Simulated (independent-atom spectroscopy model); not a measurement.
# Photoelectron survey of Na₃La₂B₃O₉

Material: Na₃La₂B₃O₉, density 4.004 g/cm³ (from a DFT-relaxed cell). Simulated survey. Each area is atoms × Dirac-Hartree-Slater cross section × dipole angular factor (unpolarised light) × TPP-2M mean free path, with flat transmission and tabulated elemental binding energies, so there are no chemical shifts. The TPP-2M gap parameter is set to 0, which shortens the paths if the solid is an insulator. At this photon energy non-dipole terms are ignored and TPP-2M is extrapolated. Listed are full shells bound by more than 14 eV, with kinetic energy above 150 eV and area above 1 % of the strongest (a doublet is listed only if both partners pass the cuts on binding and kinetic energy, and then whole if its stronger partner passes 1 %); Auger lines and the 2s levels of N, O and F are left out, and shallow levels are bands in real solids.

Conditions: photon energy 5414.7 eV, 45° between source and analyser.

| binding energy (eV) | assignment | relative intensity |
| --- | --- | --- |
| 16.8 | La 5p3/2 | 3.8 |
| 19.3 | La 5p1/2 | 2.2 |
| 34.3 | La 5s | 2.6 |
| 63.5 | Na 2s | 2.5 |
| 102.5 | La 4d5/2 | 12.8 |
| 105.3 | La 4d3/2 | 9.2 |
| 188.0 | B 1s | 1.6 |
| 196.0 | La 4p3/2 | 24.4 |
| 205.8 | La 4p1/2 | 13.7 |
| 274.7 | La 4s | 13.2 |
| 532.0 | O 1s | 34.2 |
| 836.0 | La 3d5/2 | 63.2 |
| 853.0 | La 3d3/2 | 45.1 |
| 1070.8 | Na 1s | 37.5 |
| 1128.0 | La 3p3/2 | 100.0 |
| 1209.0 | La 3p1/2 | 55.1 |
| 1362.0 | La 3s | 45.3 |

Problem. How do the shares of the listed intensity compare with the atomic fractions?

Solution. La: 83.8 % of the intensity, 11.8 % of the atoms; Na: 8.6 % of the intensity, 17.6 % of the atoms; O: 7.3 % of the intensity, 52.9 % of the atoms; B: 0.3 % of the intensity, 17.6 % of the atoms. Subshell cross sections and mean free paths differ from peak to peak.
